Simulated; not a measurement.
**How far is this Ga2SnH6 from the hull?**

Level of theory: DFT PBE, scalar-relativistic, plane waves, PAW. All cells share a 420 eV cutoff and Γ-centred k meshes spaced at most about 0.3 Å⁻¹ (about 0.25 or finer for metals, 2π included). No spin polarisation.

The zero of energy is the elements' standard structures at the same level (H₂ as a molecule); no fitted shifts are applied. The references include grey tin.

Temperature and zero-point effects are left out. With hydrogen, zero-point motion can shift formation energies by some tens of meV/atom.

The competitors are the elements and 2 reference phases of this chemical system (from databases or known types: GaSn3, SnH4), relaxed at the same level; other known phases may be missing.

The candidate was reached from: perovskite family, tilts a0a0a0, rock order on A.

Space group Fm-3m (No. 225). a = 7.524 Å, b = 7.524 Å, c = 7.524 Å, α = 90.00°, β = 90.00°, γ = 90.00°
```tsv
atom	site	symmetry	x	y	z
Ga	8c	-43m	0.2500	0.2500	0.7500
Sn	4a	m-3m	0.0000	0.0000	0.0000
H	24d	m.mm	0.0000	0.7500	0.7500
```

Problem. Is it stable, and against what?

Solution. Not stable. Its formation energy is 0.388 eV/atom. The lowest competing mixture at this composition is this:

```
 phase  space group   source  share of atoms  ΔE_f (eV/atom)
    Ga            -  element          0.2222         -0.0013
    Sn            -  element          0.1111           0.000
H₂ gas            -  element          0.6667           0.000
```

The lowest database cell of Ga (-0.0013) lies slightly below the reference, hence the non-zero entry.

The mixture lies at 0.000 eV/atom, and the candidate lies 0.39 eV/atom above it. The candidate matches no cell in the subsets of the Crystallography Open Database and the Materials Project at hand. Such a cell could exist only far from equilibrium.
